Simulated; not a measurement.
Cu Kα1 powder pattern (kinematic, no thermal factors).
2θ (°) (relative intensity): 19.30 (9), 27.43 (8), 33.76 (100), 39.18 (50), 44.03 (5), 48.48 (4), 56.60 (34), 60.38 (3), 64.02 (2), 67.55 (40), 71.00 (12), 74.37 (1), 77.69 (2), 84.21 (6), 87.44 (2)

The pattern is computed from a structure relaxed with the program, DFT PBE, scalar-relativistic, plane waves, PAW. No spin polarisation. Its elements are Lu, Zr.

**Question.** Give the structure.

**Answer.** LuZr$_{3}$.
Space group Pm-3m (No. 221). a = 4.595 Å, b = 4.595 Å, c = 4.595 Å, α = 90.00°, β = 90.00°, γ = 90.00°
```csv
atom,site,symmetry,x,y,z
Lu,1a,m-3m,0.0000,0.0000,0.0000
Zr,3c,4/mm.m,0.0000,0.5000,0.5000
```

A pattern alone doesn't exclude other cells with like lines; this is the one computed.

It was reached by relaxing an invented guess, and it needn't be the stable form of this composition.

Wall-clock times with 4 atoms in the input, where recorded: PBE cell relaxation, 32 s; PBE single point, 52 s. They ran on one thread of Arm Neoverse V1. Each time covers all that its run computed. The hosts were shared, and the program was a development build.
